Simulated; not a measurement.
Cu3Sn (space group P6_3/mmc)

```yaml
crystal:
  lattice:
    - [5.50961, 0.00000, 0.00000]
    - [-2.75481, 4.77147, 0.00000]
    - [0.00000, 0.00000, 4.27504]
  atoms:
    - { symbol: Cu, position: [0.15541, 0.84459, 0.75000] }
    - { symbol: Cu, position: [0.84459, 0.15541, 0.25000] }
    - { symbol: Cu, position: [0.31081, 0.15541, 0.25000] }
    - { symbol: Cu, position: [0.68919, 0.84459, 0.75000] }
    - { symbol: Cu, position: [0.15541, 0.31081, 0.75000] }
    - { symbol: Cu, position: [0.84459, 0.68919, 0.25000] }
    - { symbol: Sn, position: [0.33333, 0.66667, 0.25000] }
    - { symbol: Sn, position: [0.66667, 0.33333, 0.75000] }
```

The slice is a (-1 1 0 0) plane (indices of the conventional cell) through the point (0.311, 0.155, 0.250) (fractional), spanned by u = [001] and v = [110] in vectors of this cell: u (4.28 Å) and v (5.51 Å, at 90° to u). It covers one period; positions are fractions (u, v).

The numbers are results of r2SCAN (plane waves to 500 eV, PAW, scalar-relativistic), not measurements. k mesh 10×10×11. These are valence fields of a PAW run, semicore shells included where kept as valence: close to a nucleus they are smooth pseudo fields. Cu3Sn is run without spin polarisation. Cu3Sn was relaxed with its symmetry unable to fall. This structure of Cu3Sn comes from the Materials Project and wasn't matched to a measured cell, so whether it has been observed is unchecked.

What is the ELF at the midpoint of the shortest Cu–Cu line in this plane (2.57 Å)?

0.2.

What is the valence density on the shortest Cu–Cu line in this plane (2.57 Å), at its midpoint?

0.26 e/Å³.

Sketch the electron localisation function (ELF) on this plane as a map.


```
|xxxxxx3311002255665555445555665522001133xxxx|
|xxxx55220000335544332211223344553300002255xx|
|44332211001133332211000000112233331100112233|
|11110000113333220000000000000022333311000011|
|00000011334422110000111111000011224433110000|
|22222233444422000000111111000000224444332222|
|22223333444422000011111111110000224444333322|
|00000011334422000000111111000000224433110000|
|11110000113333220000000000000022333311000011|
|44332211001133332200000000002233331100112233|
|xxxx55220000335544222211222244553300002255xx|
|xxxxxx3311002255665555445555665522001133xxxx|
|xxxxxx4411002266777777777777776622001144xxxx|
|xxxxxx3311002277999999999999997722001133xxxx|
|xxxx55220000448899999999999999884400002255xx|
|44332211001166889988777777889988661100112233|
|11110000114477887766555555667788774411000011|
|00000000336677665555555555555566776633000000|
|00001122557777554455555555554455777755221100|
|22223344667766554455554455554455667766443322|
|22223344667766554455554455554455667766443322|
|00001133557777554455555555554455777755331100|
|00000000336677665555555555555566776633000000|
|11110000114477887766555555667788774411000011|
|44332211002266889988777777889988662200112233|
|xxxx55220000448899999999999999884400002255xx|
|xxxxxx3311002277999999999999997722001133xxxx|
|xxxxxx4411002266778877777788776622001144xxxx|
```
Scale: ten equal steps from 0.15 (start of '0') to 0.42 (end of '9'), in the order '0123456789'. Values: electron localisation function (ELF). The map has 22 points along u (two characters each, u = 0 at the left) and 28 along v (v = 0 in the bottom row). Points within 0.5 Å of a nucleus are blanked (x), as the pseudised field means little there.
